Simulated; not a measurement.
NaBi:
Space group P4/mmm (No. 123); a = b = 3.422 Å, c = 4.958 Å, α = β = γ = 90.00°

| atom | site | symmetry | x | y | z |
|---|---|---|---|---|---|
| Na | 1d | 4/mmm | 0.5000 | 0.5000 | 0.5000 |
| Bi | 1a | 4/mmm | 0.0000 | 0.0000 | 0.0000 |

Relaxed with plane-wave PAW PBE. Indices refer to the conventional cell of P4/mmm, a = 3.422 Å, b = 3.422 Å, c = 4.958 Å, α = 90.00°, β = 90.00°, γ = 90.00°.

Question: Simulate the powder diffraction pattern (Cu Kα, λ = 1.54184 Å; lines above 1 %) up to 2θ = 90°.

Answer: Simulated powder pattern, Cu Kα, λ = 1.54184 Å (kinematic, ideal powder, no thermal factors, no anomalous dispersion; the 30 strongest lines at most, above 1 %, up to 2θ = 90°):

```json
[
 {"2θ (°)": "17.89", "d (Å)": "4.958", "I/Imax (%)": "60", "hkl": "(001)"},
 {"2θ (°)": "26.04", "d (Å)": "3.422", "I/Imax (%)": "51", "hkl": "(100)"},
 {"2θ (°)": "31.77", "d (Å)": "2.816", "I/Imax (%)": "100", "hkl": "(101)"},
 {"2θ (°)": "36.24", "d (Å)": "2.479", "I/Imax (%)": "18", "hkl": "(002)"},
 {"2θ (°)": "37.15", "d (Å)": "2.420", "I/Imax (%)": "33", "hkl": "(110)"},
 {"2θ (°)": "41.53", "d (Å)": "2.175", "I/Imax (%)": "31", "hkl": "(111)"},
 {"2θ (°)": "45.17", "d (Å)": "2.007", "I/Imax (%)": "24", "hkl": "(102)"},
 {"2θ (°)": "52.87", "d (Å)": "1.732", "I/Imax (%)": "24", "hkl": "(112)"},
 {"2θ (°)": "53.56", "d (Å)": "1.711", "I/Imax (%)": "12", "hkl": "(200)"},
 {"2θ (°)": "55.62", "d (Å)": "1.653", "I/Imax (%)": "3.4", "hkl": "(003)"},
 {"2θ (°)": "56.93", "d (Å)": "1.617", "I/Imax (%)": "13", "hkl": "(201)"},
 {"2θ (°)": "60.49", "d (Å)": "1.530", "I/Imax (%)": "11", "hkl": "(210)"},
 {"2θ (°)": "62.40", "d (Å)": "1.488", "I/Imax (%)": "15", "hkl": "(103)"},
 {"2θ (°)": "63.63", "d (Å)": "1.462", "I/Imax (%)": "28", "hkl": "(211)"},
 {"2θ (°)": "66.39", "d (Å)": "1.408", "I/Imax (%)": "12", "hkl": "(202)"},
 {"2θ (°)": "68.79", "d (Å)": "1.365", "I/Imax (%)": "7.4", "hkl": "(113)"},
 {"2θ (°)": "72.60", "d (Å)": "1.302", "I/Imax (%)": "13", "hkl": "(212)"},
 {"2θ (°)": "76.93", "d (Å)": "1.239", "I/Imax (%)": "2.1", "hkl": "(004)"},
 {"2θ (°)": "79.16", "d (Å)": "1.210", "I/Imax (%)": "3.8", "hkl": "(220)"},
 {"2θ (°)": "80.86", "d (Å)": "1.189", "I/Imax (%)": "5.0", "hkl": "(203)"},
 {"2θ (°)": "81.97", "d (Å)": "1.175", "I/Imax (%)": "4.8", "hkl": "(221)"},
 {"2θ (°)": "82.84", "d (Å)": "1.165", "I/Imax (%)": "4.7", "hkl": "(104)"},
 {"2θ (°)": "85.03", "d (Å)": "1.141", "I/Imax (%)": "2.2", "hkl": "(300)"},
 {"2θ (°)": "86.72", "d (Å)": "1.123", "I/Imax (%)": "13", "hkl": "(213)"},
 {"2θ (°)": "87.81", "d (Å)": "1.112", "I/Imax (%)": "6.1", "hkl": "(301)"},
 {"2θ (°)": "88.67", "d (Å)": "1.103", "I/Imax (%)": "6.0", "hkl": "(114)"}
]
```

The workflow started from a Materials Project entry (that database holds measured and hypothetical structures alike); the Crystallography Open Database copy checked does not list it. With Na and Bi taken as one species the cell has the higher symmetry Fm-3m, so it may be an ordered model of a mixed-site phase. Whether it is the stable phase at ambient conditions was not checked. Symmetry was held in the PBE relaxation; of distortions, only those at the zone centre were tested. Axis ratios of metals converge slowly with the k-mesh, so a and c are less sure than the volume. Scalar-relativistic: spin–orbit coupling is off unless named, which matters more the heavier the elements.

Potentials: the later of the program's two PAW sets.
